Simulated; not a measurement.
CaMg₂Bi₂, first-principles data

CaMg2Bi2:
```
CELL_PARAMETERS angstrom
      4.79075     0.00000     0.00000
     -2.39538     4.14892     0.00000
      0.00000     0.00000     7.72690
ATOMIC_POSITIONS crystal
  Mg 0.33333 0.66667 0.62792
  Mg 0.66667 0.33333 0.37208
  Bi 0.33333 0.66667 0.23943
  Bi 0.66667 0.33333 0.76057
  Ca 0.00000 0.00000 0.00000
```

Space group P-3m1 (No. 164); conventional cell a = 4.7908 Å, b = 4.7908 Å, c = 7.7269 Å, α = 90.00°, β = 90.00°, γ = 120.00°.

Method: DFT-PBE with PAW potentials. The cell and atoms are relaxed at this level. Other levels are named where they apply.

### Cell and energy

| Quantity | Result |
|---|---|
| Volume per atom | 30.72 Å³ |
| Density | 5.48 g/cm³ |
| Formation energy from the elements (no fitted shifts) | -0.55 eV/atom |

### Electronic structure

| Quantity | Result |
|---|---|
| Band gap | 0.44 eV (direct) |
| Valence-band maximum | at Γ |
| Conduction-band minimum | at Γ |
| Electron effective mass | 0.032, 0.037, 0.037 mₑ (principal values) |
| Weight of the conduction-edge state by species (Voronoi cells) | Mg 41 %, Bi 36 %, Ca 22 % |
| Hole effective mass | 0.029, 1.2, 1.2 mₑ (principal values) |
| Weight of the valence-edge state by species (Voronoi cells) | Bi 76 %, Mg 19 %, Ca 5 % |

### Mechanics

| Item | Result |
|---|---|
| Bulk modulus (Birch–Murnaghan fit) | 34.8 GPa |
| Pressure derivative B′ | 4.2 |

The workflow started from an entry of the Crystallography Open Database (COD). Whether it is the stable phase at ambient conditions was not checked. The cell was relaxed with PBE under the symmetry of its start; its stability against distortions is not shown here. The references are the lowest solids computed at this level, not always the standard phases. Scalar-relativistic: spin–orbit coupling is off unless named, which matters more the heavier the elements.

Potentials: the later of the program's two PAW sets.
